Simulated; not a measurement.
CdGa2Se4:
```xyz
7
Lattice="-2.8626 2.8626 5.3923 2.8626 -2.8626 5.3923 2.8626 2.8626 -5.3923" Properties=species:S:1:pos:R:3 pbc="T T T"
Cd     0.0000     0.0000     0.0000
Ga     2.8626     0.0000     2.6962
Ga     0.0000     0.0000     5.3923
Se     1.4629     4.1390     1.5084
Se     1.2763     1.3997     3.8839
Se     1.3997    -1.2763     6.9007
Se     1.5863     1.4629    -1.5084
```

Cartesian axes are those of the cell as given.

### Question
Give the high-frequency dielectric tensor and the Born effective charge tensors of the independent atoms from DFPT, PBEsol (plane waves, PAW).

### Answer

ε∞:
```
7.79  0.00  0.00
0.00  7.79  0.00
0.00  0.00  7.82
```
Z* of atom 1 (Cd), rows: field, columns: displacement, in e:
```
 2.32  -0.31   0.00
 0.31   2.32   0.00
 0.00   0.00   2.02
```
Z* of atom 2 (Ga), rows: field, columns: displacement, in e:
```
 2.48  -0.22   0.00
 0.22   2.48   0.00
 0.00   0.00   2.77
```
Z* of atom 3 (Ga), rows: field, columns: displacement, in e:
```
 2.58   0.64   0.00
-0.64   2.58   0.00
 0.00   0.00   2.75
```
Z* of atom 4 (Se), rows: field, columns: displacement, in e:
```
-1.66   0.34  -0.31
 0.40  -2.02  -0.51
-0.45  -0.50  -1.88
```

Static charges for comparison (Bader): Cd1 +0.67, Ga2 +0.94, Ga3 +0.94, Se4 -0.64 e. Born charges measure polarisation by displacement and can exceed these by far.

Space group I-4. The workflow started from a Materials Project entry (that database holds measured and hypothetical structures alike); the Crystallography Open Database files this formula in space group No. 82, but the cells were not matched. Whether it is the stable phase at ambient conditions was not checked. Symmetry was held in the PBEsol relaxation; its stability against distortions is not shown here. Spin–orbit coupling is left out wherever it is not named.

Potentials: the later of the program's two PAW sets.
